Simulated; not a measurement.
## Relaxing MgAl5Sn2

Level of theory: DFT PBE, scalar-relativistic, plane waves, PAW. Run with 420 eV cutoff, 8×8×8 k-mesh, Gaussian smearing of 0.10 eV, no spin polarisation.

What was changed: 5 of 6 Mg sites taken by Al, cell and atoms relaxed.

Command:

```bash
dft run input.yaml --threads 1 --pin off --max-ram 2560MiB --backend cpu --events-out ev --progress --plain --runs-dir out
```

Input:

```yaml
crystal:
  lattice:
    - [-4.3181131981, 4.3181131981, 0.0]
    - [0.0, 4.3181131981, -4.3181131981]
    - [-4.3181131981, 0.0, -4.3181131981]
  atoms:
    - { symbol: Mg, position: [0.5, 0.0, 0.0] }
    - { symbol: Al, position: [0.0, 0.5, 0.5] }
    - { symbol: Al, position: [0.0, 0.0, 0.5] }
    - { symbol: Al, position: [0.5, 0.5, 0.0] }
    - { symbol: Al, position: [0.5, 0.0, 0.5] }
    - { symbol: Al, position: [1.0, 0.5, 0.0] }
    - { symbol: Sn, position: [0.0, 0.0, 0.0] }
    - { symbol: Sn, position: [0.5, 0.5, 0.5] }
basis:
  ecutwfc: 420
kpoints:
  mp_grid: { grid: [8, 8, 8] }
hamiltonian:
  xc: pbe
scf:
  occupations: { method: gaussian, width: 0.1 }
output:
  forces: true
  stress: true
  eigenvalues: true
relax:
  adjacent_minimum: "off"
  f_tol: 0.015
  max_steps: 60
  cell: { stress_tol: 0.15 }
```

F is the free energy. Steps run on the plane waves of an earlier cell, but the last one, and at times one on the way, on a freshly chosen basis, so a repeated geometry can differ a little in energy.

At step 4 the energy rises: a step can overshoot before the optimiser corrects it.

Steps:

```tsv
step	F − F(1) (eV)	largest force component (eV/Å)	V (Å³/atom)	P (GPa)
1	0.0000	0.000	20.129	0.05
2	-0.0026	0.000	20.153	-0.03
3	-0.0061	0.000	20.140	0.00
4	0.0172	0.000	20.201	-0.18
5	-0.0081	0.000	20.098	0.10
6	-0.0090	0.000	20.183	-0.13
7	-0.0093	0.000	20.130	0.02
8	-0.0095	0.000	20.130	0.02
```

Relaxed structure:

```cif
data_structure
_symmetry_space_group_name_H-M 'P 1'
_symmetry_Int_Tables_number 1
_cell_length_a 6.0397
_cell_length_b 6.1424
_cell_length_c 6.1424
_cell_angle_alpha 58.897
_cell_angle_beta 60.552
_cell_angle_gamma 60.552
_cell_volume 161.04
loop_
_atom_site_label
_atom_site_type_symbol
_atom_site_fract_x
_atom_site_fract_y
_atom_site_fract_z
_atom_site_occupancy
Mg1 Mg 0.50000 0.00000 0.00000 1
Al1 Al 0.00000 0.50000 0.50000 1
Al2 Al 0.00000 0.00000 0.50000 1
Al3 Al 0.50000 0.50000 0.00000 1
Al4 Al 0.50000 0.00000 0.50000 1
Al5 Al 0.00000 0.50000 0.00000 1
Sn1 Sn 0.00000 0.00000 0.00000 1
Sn2 Sn 0.50000 0.50000 0.50000 1
```

The structure is tetragonal, space group I4/mmm (No. 139). The conventional cell has a = 6.040 Å, b = 6.040 Å, c = 8.829 Å, α = 90.00°, β = 90.00°, γ = 90.00°. Mg (site symmetry 4/mmm) has 4 Sn at 3.02 Å and 8 Al at 3.07 Å as nearest neighbours. Al (site symmetry 4/mmm) is surrounded by 4 Sn at 3.02 Å and 8 Al at 3.07 Å. Al (site symmetry 2/m) is surrounded by 6 Al at 3.02 to 3.07 Å and 2 Mg at 3.07 Å and 4 Sn at 3.07 Å. Sn (site symmetry mmm) has 2 Mg at 3.02 Å and 10 Al at 3.02 to 3.07 Å as nearest neighbours.

The run converged. It took 2.5 min on 1 thread of Arm Neoverse V1, with other jobs on the host, peak memory 0.58 GiB.